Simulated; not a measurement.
An input for a plane-wave PAW code:

```yaml
crystal:
  lattice:
    - [2.3627724537, 1.3641473122, 6.4826734161]
    - [-2.3627724537, 1.3641473122, 6.4826734161]
    - [0.0, -2.7282946244, 6.4826734161]
  atoms:
    - { symbol: Ac, position: [0.0, 0.0, 0.0] }
    - { symbol: Se, position: [0.2607148904, 0.2607148904, 0.2607148904] }
    - { symbol: Se, position: [0.7392851096, 0.7392851096, 0.7392851096] }
basis:
  ecutwfc: 600
  ecutrho_ratio: 5
kpoints:
  mp_grid: { grid: [6, 6, 6] }
hamiltonian:
  xc: pbe
scf:
  occupations: { method: gaussian, width: 0.05 }
output:
  forces: true
  stress: true
  eigenvalues: true
relax:
  f_tol: 0.04
  max_steps: 40
  cell: { stress_tol: 0.4, fix: [volume] }
```

This is a trial structure made by placing the elements on a prototype's sites, so it needn't be the stable form.

What will the run give?

Energy lowered by 19.3 meV/atom, pressure -1.9 GPa, gap on the mesh zero (metallic) (PBE, scalar-relativistic).

The output:

```
Pseudopotentials: kind: paw
Pseudopotential: Ac, paw, valence charge 21, recommended cutoff 590 eV (normal), Ac.paw
Pseudopotential: Se, paw, valence charge 16, recommended cutoff 420 eV (normal), Se.paw
Crystal: 3 atoms, lattice volume = 125.369 Å³
Basis set: ecut = 600 eV, 4177 PW (Γ), FFT grids on a1−a3, a2−a3, a3, exchange–correlation on 90×90×128 points (8 copies of the dense FFT grid, shifted against one another)
Bands: 32, of which v1, the nominal top of the filled ones, is band 27 counted from 1 (26 counted from 0)
Symmetry: 12 space group operations
Space group: R-3m (ITA 166), of the structure as read, at distance tolerance 5.0e-5 Å
k-points: 32 of 216
Initial density: superposition of atomic densities (chi_scale 0.1, normalization cell, long waves kept (reshape's long-wave potential 0.03 eV rms))
Initial wavefunctions: pseudopotential atomic-orbital guess
Functional: x = pbe(κ = 0.804, μ = 0.21951), c = pbe(β = 0.06672)
```

SCF trace (energy estimate counted from the last row; the run made several SCF loops, for ionic steps, more bands or searches for a lower state, numbered loop.iteration):
```
iteration  ΔE (eV)  density residual (eV)
      1.1   -4.481                 1.79e1
      1.2   -0.704                 2.65e0
      1.3   -0.157                7.81e-1
      1.4    0.023                7.84e-2
      1.5    0.057                3.98e-3
      1.6    0.058                2.70e-4
      1.7    0.058                4.62e-5
      1.8    0.058                3.55e-6
      1.9    0.058                2.71e-7
     1.10    0.058                3.12e-9
      2.1   -0.006                6.05e-2
      2.2    0.006                4.19e-2
      2.3    0.019                2.54e-4
        …        …                      …
      5.2    0.000                1.12e-7
      5.3  2.0e-06                1.04e-8
      5.4    0.000                3.73e-9
      5.5    0.000                1.05e-9
```

```
SCF converged after 5 iterations
Free energy (F): -26976.581909 eV
E sigma→0 (E₀):  -26976.579185 eV
Entropy (-TS):   -0.005447 eV (-1.816 meV/atom)
Fermi energy:    5.176903 eV
--- Forces (eV/Å), atoms counted from 1 ---
  atom   1  Ac     0.00000000     0.00000000     0.00000000
  atom   2  Se     0.00000000     0.00000000    -0.00612337
  atom   3  Se     0.00000000     0.00000000     0.00612337
--- Stress (GPa, compression-positive) ---
       -1.862065       0.000000       0.000000
        0.000000      -1.862065       0.000000
        0.000000       0.000000      -1.928768
  P = ⅓ Tr σ = -1.8843 GPa (-18.843 kbar)
--- Relaxed structure (4 steps of the walk, 4 accepted, 1 SCFs on fresh bases) ---
  F+E_penalty+E_count = -26976.58190878 eV   max|allowed force component| = 6.123e-3 eV/Å   (the final SCF, on the basis selected at the relaxed cell)
  cell:  # Å, volume = 125.3685 Å³
    - [2.44069, 1.40913, 6.07538]
    - [-2.44069, 1.40913, 6.07538]
    - [0.00000, -2.81826, 6.07538]
  atoms:
    - { symbol: Ac, position: [0.00000, 0.00000, 0.00000] }
    - { symbol: Se, position: [0.25595, 0.25595, 0.25595] }
    - { symbol: Se, position: [0.74405, 0.74405, 0.74405] }
```

It took roughly 2.1 core-minutes on a shared host.

For elements this heavy, spin–orbit coupling would shift levels and gaps; it isn't included here. The cell is a metal with an odd number of electrons, and spin polarisation wasn't tried. The k-mesh is coarse, so small energy differences aren't converged.
